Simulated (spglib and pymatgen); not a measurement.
Space group I4₁/amd, origin choice 1 (No. 141); a = 4.1374 Å, b = 4.1374 Å, c = 8.8546 Å, α = 90.00°, β = 90.00°, γ = 90.00°

| atom | site | symmetry | x | y | z |
|---|---|---|---|---|---|
| Ti | 8e | 2mm. | 0.0000 | 0.0000 | 0.2318 |
| N | 4a | -4m2 | 0.0000 | 0.0000 | 0.0000 |

Describe the stacking of atomic layers parallel to (110) and the surface mesh of an ideal cut.

Surface mesh 5.307 Å × 5.307 Å, angle 113.1°, area 25.91 Å². The stacking repeats (up to a lateral shift) every 2.926 Å. Layers (atoms within 0.1 Å grouped), per mesh:

| layer | height (Å) | atoms | gap to next (Å) |
|---|---|---|---|
| 1 | 0.00 | N Ti2 | 1.46 |
| 2 | 1.46 | N Ti2 | 1.46 |

Structure: Materials Project mp-7790, relaxed with DFT. By spglib and pymatgen, symprec 0.01 Å.
